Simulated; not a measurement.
## Property card for two-dimensional Zr2CO2

Zr2CO2:
```
CELL_PARAMETERS angstrom
      3.30701     0.00000     0.00000
     -1.65350     2.86395     0.00000
      0.00000     0.00000    36.00000
ATOMIC_POSITIONS crystal
  O  0.33333 0.66667 0.43564
  Zr 0.66667 0.33333 0.46116
  C  0.00000 0.00000 0.50000
  Zr 0.33333 0.66667 0.53884
  O  0.66667 0.33333 0.56436
```
The layer is periodic in x and y and isolated along z.

Method: plane-wave PAW PBE. Lattice and atoms are relaxed at this level; other levels are named.

Structure:

* **In-plane lattice**: a = 3.307 Å
* **Distance between the outermost nuclei**: 4.63 Å

Electronic structure:

- Band gap = 0.97 eV (indirect)
- Valence-band maximum = at Γ
- Conduction-band minimum = at M
- Ionisation potential (Kohn–Sham) = 5.34 eV
- Electron affinity (Kohn–Sham) = 4.37 eV
- Electron effective mass, in the valley at M = 0.31 along x, 2.7 along y (mₑ)
- Hole effective mass, in the valley at Γ = band 1: 0.40 mₑ; band 2: 0.19 mₑ
- Electron effective mass with spin–orbit coupling, in the valley at M = 0.31 along x, 2.7 along y (mₑ)
- Hole effective mass with spin–orbit coupling, in the valley at Γ = 0.26 mₑ
- Gap with spin–orbit coupling = 0.95 eV

Space group P-3m1 (M2XT2 MXene (fcc sites)-type). The layer was typed in or built on a layer type; whether it exists free-standing was not checked. The cell was relaxed with PBE under the symmetry of its start; its stability against distortions is not shown here. The run is not spin-polarised. Spin–orbit coupling is left out wherever it is not named.

Potentials: the later of the program's two PAW sets.
